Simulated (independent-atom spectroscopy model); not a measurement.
## Angle-resolved photoemission from 5.5 nm GaP on InP

Calculated: angle-resolved photoelectron peak ratio of a uniform film on a substrate, with effective attenuation lengths from TPP-2M inelastic mean free paths (nominal band gaps) corrected for elastic scattering by the single-scattering albedo, Dirac-Hartree-Slater cross sections, magic-angle geometry in the dipole approximation. Angles are from the surface normal. Film GaP (3.73 g/cm³) on InP (4.81 g/cm³), photon energy 1486.7 eV, peaks Ga 2p3/2 (film) and In 3d5/2 (substrate).

Attenuation lengths: 0.890 nm for the film peak in the film, 2.05 nm for the substrate peak in the film and 1.98 nm in the substrate.

The ratio is R = R∞·[1 − exp(−d/(L_f cos θ))]/exp(−d/(L_s cos θ)), with L_f and L_s the first two lengths and R∞ = 0.8213 the ratio of the bulk signals, which holds the third.

| emission angle (°) | film/substrate ratio |
| --- | --- |
| 0 | 11.9 |
| 10 | 12.4 |
| 20 | 14.2 |
| 30 | 18.1 |
| 40 | 27.0 |
| 45 | 36.2 |
| 50 | 52.9 |
| 55 | 87.4 |
